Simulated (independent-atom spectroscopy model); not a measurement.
# X-ray reflectivity of TiN / ZnSe / ZrN / Pt / Si

Model calculation of the specular X-ray reflectivity by Parratt recursion with Névot-Croce roughness and Henke factors; no beam divergence or background; θ is the grazing angle of incidence, not 2θ. Photon energy 8047.8 eV; layers from the top.

```
layer  density (g/cm³)  thickness (nm)  roughness of its top (nm)
  TiN             4.86            7.79                       0.92
 ZnSe              4.7            13.3                       0.72
  ZrN             6.24              11                       0.77
   Pt            21.17            14.2                       0.59
   Si             2.33       substrate                        0.6
```

| θ (°) | log₁₀ R |
| --- | --- |
| 0.07 | -0.01 |
| 0.09 | -0.02 |
| 0.11 | -0.02 |
| 0.13 | -0.03 |
| 0.15 | -0.03 |
| 0.17 | -0.04 |
| 0.19 | -0.04 |
| 0.21 | -0.05 |
| 0.23 | -0.06 |
| 0.25 | -0.08 |
| 0.27 | -0.10 |
| 0.29 | -0.15 |
| 0.31 | -0.33 |
| 0.33 | -1.15 |
| 0.35 | -0.24 |
| 0.37 | -0.26 |
| 0.39 | -0.51 |
| 0.41 | -0.74 |
| 0.43 | -0.37 |
| 0.45 | -0.34 |
| 0.47 | -0.47 |
| 0.49 | -0.55 |
| 0.51 | -0.41 |
| 0.53 | -0.35 |
| 0.55 | -0.40 |
| 0.57 | -0.56 |
| 0.59 | -0.73 |
| 0.61 | -0.85 |
| 0.63 | -1.08 |
| 0.65 | -1.49 |
| 0.67 | -1.65 |
| 0.69 | -1.64 |
| 0.71 | -1.53 |
| 0.73 | -1.35 |
| 0.75 | -1.30 |
| 0.77 | -1.46 |
| 0.79 | -1.81 |
| 0.81 | -2.23 |
| 0.83 | -2.49 |
| 0.85 | -2.78 |

The reflectivity stays below one half from 0.39° on. Away from its ends the grid shows 4 minima deeper than 0.02 in log₁₀ R, and log₁₀ R is -2.8 at 0.85°.
